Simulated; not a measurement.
A starting guess for HfGe:

```yaml
crystal:
  lattice:
    - [-1.81065, 1.81065, 6.12995]
    - [1.81065, -1.81065, 6.12995]
    - [1.81065, 1.81065, -6.12995]
  atoms:
    - { symbol: Hf, position: [0.50000, 0.50000, 0.00000] }
    - { symbol: Hf, position: [0.25000, 0.75000, 0.50000] }
    - { symbol: Ge, position: [0.91600, 0.91600, 0.00000] }
    - { symbol: Ge, position: [0.66600, 0.16600, 0.50000] }
```

Q: What pressure and largest force component does plane-wave PAW PBE find here?

A: 3.5 GPa and 0.17 eV/Å.

Q: Cell and atoms are relaxed under the start's symmetry. What changes?

A: The volume grows by 3.2 % and the energy changes by -49 meV/atom; space group I4_1md. Structure at the end of this first relaxation, on a coarse k-mesh:
```yaml
crystal:
  lattice:
    - [-1.74175, 1.74175, 6.83872]
    - [1.74175, -1.74175, 6.83872]
    - [1.74175, 1.74175, -6.83872]
  atoms:
    - { symbol: Hf, position: [0.50713, 0.50713, 0.00000] }
    - { symbol: Hf, position: [0.25713, 0.75713, 0.50000] }
    - { symbol: Ge, position: [0.90887, 0.90887, 0.00000] }
    - { symbol: Ge, position: [0.65887, 0.15887, 0.50000] }
```

A made-up cell: these elements were put on the sites of a structure type; neither database checked (COD, Materials Project) lists it. Whether it is the stable phase at ambient conditions was not checked. The cell was relaxed with PBE under the symmetry of its start; its stability against distortions is not shown here. No spin polarisation was allowed. Scalar-relativistic: spin–orbit coupling is off unless named, which matters more the heavier the elements.

Potentials: the later of the program's two PAW sets.
